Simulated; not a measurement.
**A decomposition energy, worked out: LaF4**

Theory: DFT PBE, scalar-relativistic, plane waves, PAW. All cells share a 420 eV cutoff and Γ-centred k meshes spaced at most about 0.3 Å⁻¹ (about 0.25 or finer for metals, 2π included). No spin polarisation.

Energies over the elements count from the elements' standard structures at the same level (F₂ as a molecule), with no fitted energy shifts.

Temperature and zero-point effects are left out. In LaF4 I4/mmm an odd number of electrons in the primitive cell allows no gap without spin; a larger cell or a magnetic state could open one. A magnetic state wasn't ruled out in cells without spin, among them LaF4 I4/mmm.

A trial structure of LaF4 (reached from: SrAl4 type (I4/mmm); relaxed: space group I4/mmm (No. 139), a = 4.677 Å, c = 6.650 Å) has a formation energy of -2.737 eV/atom. At its composition the lowest mixture among the elements and 2 reference phases computed alike (others may be missing) consists of these:

| phase | source | ΔE_f (eV/atom) |
| --- | --- | --- |
| F2 (gas) | element | 0.000 |
| LaF3 (P-3c1) | Materials Project | -4.139 |

**Question.** Write the balanced decomposition and find its energy per atom, per formula unit and per mole of formula units.

**Answer.** Balancing La and F gives 2 LaF4 → F2 + 2 LaF3. The left side holds 10 atoms, and the products take 2/10 (F2) and 8/10 (LaF3) of them. The mixture therefore lies at 2/10 × (0.000) + 8/10 × (-4.139) = -3.311 eV/atom. The reaction energy is -3.311 − (-2.737) = -0.574 eV/atom. Times 5 atoms that is -2.870 eV per LaF4, and times 96.485 it is -277 kJ per mole of LaF4. Decomposition is downhill, so the trial structure is unstable against this mixture. Entropy of the gas would favour the products further at finite temperature.
